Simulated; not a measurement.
SmRh:
```yaml
crystal:
  lattice:
    - [3.41734, 0.00000, 0.00000]
    - [0.00000, 3.41734, 0.00000]
    - [0.00000, 0.00000, 3.41734]
  atoms:
    - { symbol: Sm, position: [0.50000, 0.50000, 0.50000], spin: 5.7 }
    - { symbol: Rh, position: [0.00000, 0.00000, 0.00000], spin: -0.3 }
```

Relaxed with PBEsol. Special points in fractions of this cell's reciprocal vectors: Γ (0.000, 0.000, 0.000); X (0.000, 0.500, 0.000); M (0.500, 0.500, 0.000); R (0.500, 0.500, 0.500).

**Question.** List the band energies nearest the Fermi level at these points for PBEsol (plane waves, PAW).

**Answer.** In eV from the Fermi level; about four levels below and three above (degenerate sets whole), none deeper than 8.9 eV; points with the same levels are listed once.

```
k                                  below                     above
---  -----------------------------------  ------------------------
Γ ↑              -0.17 -0.17 -0.17 -0.07  2.54 2.54 7.20 7.20 7.20
X ↑              -1.55 -0.56 -0.11 -0.11            0.04 0.21 0.21
M ↑              -0.20 -0.20 -0.18 -0.09       0.00 0.37 3.22 3.22
R ↑  -0.21 -0.21 -0.21 -0.12 -0.12 -0.12            5.65 8.57 8.57
Γ ↓        -3.76 -3.76 -1.60 -1.60 -1.60  3.14 3.14 3.41 3.41 3.41
X ↓              -1.65 -1.65 -1.43 -1.43       0.90 1.32 3.42 3.42
M ↓              -3.33 -2.50 -2.50 -0.67            0.43 2.63 2.63
R ↓        -0.62 -0.62 -0.56 -0.56 -0.56       2.36 3.47 3.47 3.47
```

Space group Pm-3m (CsCl type). The workflow started from an entry of the Crystallography Open Database (COD). Its standing as an ambient phase is unchecked. The cell was relaxed with PBEsol under the symmetry of its start; its stability against distortions is not shown here. Spin order of the final state: parallel Sm moments with a small opposite moment on Rh, chosen from 4 collinear starts compared on coarse meshes (ties went to the first, and starts can fall back to one state), not a proven ground state. Caveat: open 4f shells can settle in a state that is not the lowest. No Hubbard U is applied. Spin–orbit coupling is left out wherever it is not named.

Potentials: the later of the program's two PAW sets.
